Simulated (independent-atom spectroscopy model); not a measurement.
Computed as the mass-weighted sum of elemental attenuation coefficients from the Elam tables. Densities come from database cells, mostly DFT-relaxed, and some compounds are hypothetical. Photon energy 200 keV.

Task: Order these materials by narrow-beam half-value layer (mm), smallest first.
A. BaCuSF (5.388 g/cm³)
B. EuTaO₄ (8.607 g/cm³)
C. Pr₂Ni₃Ge₅ (7.983 g/cm³)
D. K₃LaAs₂O₈ (3.862 g/cm³)
E. Cs₂NaCaCl₆ (2.734 g/cm³)
F. CsTeF₅ (4.299 g/cm³)

Result: B (1.40), C (3.24), A (4.51), F (5.34), D (8.27), E (9.81).
